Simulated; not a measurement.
Crystals of one structure type (rock salt) and one family of elements, relaxed and computed with r²SCAN in a plane-wave PAW code.

| crystal | V (Å³/atom) | gap (eV) |
|---|---|---|
| LiF | 7.94 | 10.33 |
| NaF | 12.12 | 7.28 |
| KF | 18.80 | 6.91 |
| NaCl | 22.04 | 5.97 |
| NaI | 33.71 | ? |
| KBr | 36.08 | 5.07 |
| RbBr | 41.53 | 4.89 |

Fit a straight line to E_g against V and predict the withheld value.

Least squares on the 6 shown rows: E_g = -0.132 × V + (9.789), with a scatter of 0.88. For NaI this gives 5.34. The run itself gave 4.45, below the line by about as much as the scatter.

All cells were relaxed under the symmetry of their starts (and spin orders); stability against distortions was not tested throughout. Spin–orbit coupling is left out wherever it is not named.

Potentials: the later of the program's two PAW sets.
